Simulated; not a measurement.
# Energy landscape near a KBa3 structure

Method: DFT PBEsol, scalar-relativistic, plane waves, PAW.

Cutoff 420 eV; k points 8×8×8 on the computed 4-atom cell (Γ-centred); Gaussian smearing, width 0.10 eV; no spin polarisation.

Reference cell:

```yaml
crystal:
  lattice:
    - [0.00000, 5.13017, 5.13017]
    - [5.13017, 0.00000, 5.13017]
    - [5.13017, 5.13017, 0.00000]
  atoms:
    - { symbol: K, position: [0.00000, 0.00000, 0.00000] }
    - { symbol: Ba, position: [0.25000, 0.25000, 0.25000] }
    - { symbol: Ba, position: [0.75000, 0.75000, 0.75000] }
    - { symbol: Ba, position: [0.50000, 0.50000, 0.50000] }
```

Each variant moves atoms of this cell by the vectors given, if any (Å), and then applies a symmetric strain (tensor components, Cartesian axes). The reference cell isn't relaxed at this level. Energies are per atom at zero smearing, counted from the lowest variant. Pressure is positive in compression.

1. strain (xx yy zz yz xz xy, %) 1.10 1.10 1.10 0.00 0.00 0.00
2. strain (xx yy zz yz xz xy, %) 4.41 4.41 4.41 0.00 0.00 0.00
3. strain (xx yy zz yz xz xy, %) -3.14 -3.14 -3.14 0.00 0.00 0.00

| variant | ΔE (meV/atom) | P (GPa) | space group |
| --- | --- | --- | --- |
| 1 | 20.4 | -0.75 | Fm-3m |
| 2 | 62.9 | -1.15 | Fm-3m |
| 3 | 0.0 | 0.03 | Fm-3m |

Time and hardware: 3 timed runs behind this (PBEsol single point; inputs of 4 atoms) needed 27 to 35 s of wall time each, on one thread (processor not recorded). Launch command: `dft run input.yaml --threads 1 --pin off --max-ram 1331MiB --backend cpu --events-out ev --progress --plain --runs-dir out`. The program was a development build.
